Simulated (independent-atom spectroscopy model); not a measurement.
## Data sheet for Ru from an independent-atom model

Density 12.41 g/cm³ (nominal value); formula mass 101 g/mol; mass fractions Ru 100.0 %.

**Photoelectron survey.** Simulated survey. Each area is atoms × Dirac-Hartree-Slater cross section × dipole angular factor (unpolarised light) × TPP-2M mean free path, with flat transmission and tabulated elemental binding energies, so there are no chemical shifts. The TPP-2M gap parameter is set to 0, which shortens the paths if the solid is an insulator. Listed are full shells bound by more than 14 eV, with kinetic energy above 150 eV and area above 1 % of the strongest (a doublet is listed only if both partners pass the cuts on binding and kinetic energy, and then whole if its stronger partner passes 1 %); Auger lines and the 2s levels of N, O and F are left out, and shallow levels are bands in real solids.

Conditions: photon energy 1253.6 eV, 54.7° between source and analyser.

```
binding energy (eV)  assignment  relative intensity
               43.2    Ru 4p3/2                14.4
               46.3    Ru 4p1/2                 7.4
               75.0       Ru 4s                 6.8
              280.0    Ru 3d5/2               100.0
              284.2    Ru 3d3/2                68.6
              461.5    Ru 3p3/2                67.4
              483.3    Ru 3p1/2                32.9
              586.1       Ru 3s                22.2
```

**Photon attenuation.** Mixture-rule values, computed from tabulated elemental coefficients (Elam et al. 2002): photoabsorption, coherent and incoherent scattering.

| hν (keV) | μ/ρ (cm²/g) | half-value layer (mm) | photo (%) | coherent (%) | incoherent (%) |
| --- | --- | --- | --- | --- | --- |
| 15 | 32.70 | 0.0171 | 95.1 | 4.7 | 0.3 |
| 20 | 14.99 | 0.0373 | 92.4 | 7.0 | 0.6 |
| 30 | 31.40 | 0.0178 | 97.8 | 1.9 | 0.3 |
| 40 | 14.51 | 0.0385 | 96.5 | 2.7 | 0.8 |
| 41.1 | 13.48 | 0.0414 | 96.4 | 2.8 | 0.8 |
| 80 | 2.215 | 0.252 | 89.1 | 5.5 | 5.4 |
| 140.5 | 0.5378 | 1.04 | 71.0 | 8.4 | 20.6 |
| 200 | 0.2618 | 2.13 | 52.0 | 9.0 | 39.0 |
| 202 | 0.2573 | 2.17 | 51.4 | 9.0 | 39.6 |
| 777 | 0.06761 | 8.26 | 5.6 | 2.5 | 91.9 |

**Photoelectron survey.** Simulated survey. Each area is atoms × Dirac-Hartree-Slater cross section × dipole angular factor (unpolarised light) × TPP-2M mean free path, with flat transmission and tabulated elemental binding energies, so there are no chemical shifts. The TPP-2M gap parameter is set to 0, which shortens the paths if the solid is an insulator. At this photon energy non-dipole terms are ignored and TPP-2M is extrapolated. Listed are full shells bound by more than 14 eV, with kinetic energy above 150 eV and area above 1 % of the strongest (a doublet is listed only if both partners pass the cuts on binding and kinetic energy, and then whole if its stronger partner passes 1 %); Auger lines and the 2s levels of N, O and F are left out, and shallow levels are bands in real solids.

Conditions: photon energy 2984.3 eV, 54.7° between source and analyser.

Peaks as binding energy (eV) (assignment, relative intensity): 43.2 (Ru 4p3/2, 17.0), 46.3 (Ru 4p1/2, 9.1), 75.0 (Ru 4s, 10.4), 280.0 (Ru 3d5/2, 53.3), 284.2 (Ru 3d3/2, 37.2), 461.5 (Ru 3p3/2, 100.0), 483.3 (Ru 3p1/2, 52.9), 586.1 (Ru 3s, 48.2).

**Electron mean free paths.** Computed with TPP-2M (inelastic) and free-atom Dirac partial waves (elastic, transport); the effective attenuation length for overlayers is L = λ(1 − 0.738 ω) with albedo ω = λ/(λ + λ_tr). The TPP-2M gap parameter is set to 0, which shortens the paths if the solid is an insulator. Both formulas are extrapolated above 2 keV.

TPP-2M valence count per formula unit: 8; free-electron plasmon energy 28.5 eV.

| energy (eV) | inelastic λ (nm) | elastic (nm) | transport (nm) | albedo | attenuation length (nm) |
| --- | --- | --- | --- | --- | --- |
| 100 | 0.417 | 0.160 | 0.513 | 0.448 | 0.279 |
| 620 | 1.01 | 0.444 | 1.63 | 0.383 | 0.727 |
| 721 | 1.13 | 0.478 | 1.90 | 0.372 | 0.816 |
| 1000 | 1.42 | 0.560 | 2.72 | 0.344 | 1.06 |
| 1400 | 1.83 | 0.663 | 4.10 | 0.309 | 1.41 |
| 2000 | 2.41 | 0.798 | 6.47 | 0.272 | 1.93 |
| 3000 | 3.32 | 0.999 | 11.2 | 0.228 | 2.76 |
| 5000 | 5.03 | 1.35 | 23.4 | 0.177 | 4.37 |
